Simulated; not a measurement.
In PBEsol in a plane-wave PAW code, SnC in the zinc blende structure (F-43m) relaxes to a = 5.034 Å. Sn has 4 nearest neighbours from 2.18 Å (tetrahedral); C has 4 nearest neighbours from 2.18 Å (tetrahedral). Against the elements it lies at 0.78 eV/atom, with no fitted shifts.

It is gapped at this level: 0.77 eV (direct). The valence maximum lies at Γ and the conduction minimum at Γ. The screened hybrid HSE06 puts the gap at 1.61 eV. Gap from PBEsol with spin–orbit coupling: 0.76 eV. Electrons at the band edge weigh 0.077 mₑ (isotropic).

An equation-of-state fit gives a bulk modulus of 135 GPa. The relaxed-ion elastic constants in GPa are C11 = 210, C12 = 97.6, C44 = 118. The elastic constants imply a Debye temperature near 470 K. Perturbation theory gives ε∞ = 10.3. Born charges are Sn +2.91, C -2.91 e. Without the LO–TO term the highest mode at Γ lies at 554 cm⁻¹.

The start of the workflow was typed in or built on a structure type; neither database checked (COD, Materials Project) lists it. Whether it is the stable phase at ambient conditions was not checked. The PBEsol relaxation kept the symmetry of its start; of distortions, only those at the zone centre were tested. Its formation energy is positive at this level, so the cell may be metastable or incomplete. The references are the lowest solids computed at this level, not always the standard phases. Scalar-relativistic: spin–orbit coupling is off unless named, which matters more the heavier the elements.

Potentials: the earlier of the program's two PAW sets. The files were generated under PBE; for other functionals the program regenerates the frozen cores, and for LDA and PBEsol the local potential too.
